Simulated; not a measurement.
How far is this Ta4Ge from the hull?

The calculation used DFT PBE, scalar-relativistic, plane waves, PAW. All cells share a 420 eV cutoff and Γ-centred k meshes spaced about 0.3 Å⁻¹ or finer (0.25 for metals, 2π included). No spin polarisation.

Energies over the elements count from the elements' standard structures at the same level, with no fitted energy shifts.

These are static total energies at zero pressure. These runs have no spin–orbit coupling, which can matter for Ta.

The competitors are the elements and 3 reference phases of this chemical system (from databases or known types: Ta3Ge, Ta5Ge3, TaGe2), relaxed at the same level; other known phases may be missing.

The candidate was reached from: a cell proposed by chemical analogy.

```yaml
crystal:
  lattice:
    - [-1.70242, 1.70242, 7.57300]
    - [1.70242, -1.70242, 7.57300]
    - [1.70242, 1.70242, -7.57300]
  atoms:
    - { symbol: Ta, position: [0.19642, 0.19642, 0.00000] }
    - { symbol: Ta, position: [0.80358, 0.80358, 0.00000] }
    - { symbol: Ta, position: [0.40599, 0.40599, 0.00000] }
    - { symbol: Ta, position: [0.59401, 0.59401, 0.00000] }
    - { symbol: Ge, position: [0.00000, 0.00000, 0.00000] }
```

Problem. Where does it stand against these competitors?

Solution. Not stable. Its formation energy is -0.156 eV/atom. The lowest competing mixture at this composition is this:

```json
{"phase": "Ta", "space group": "-", "source": "element", "share of atoms": "0.2000", "ΔE_f (eV/atom)": "-0.0011"}
{"phase": "Ta3Ge", "space group": "P4_2/n (No. 86)", "source": "Materials Project", "share of atoms": "0.8000", "ΔE_f (eV/atom)": "-0.283"}
```

The lowest database cell of Ta (-0.0011) lies slightly below the reference, hence the non-zero entry.

The mixture lies at -0.227 eV/atom, and the candidate lies 71 meV/atom above it (70 meV/atom from unrounded values). It is metastable at best. Phonons aren't part of this comparison.
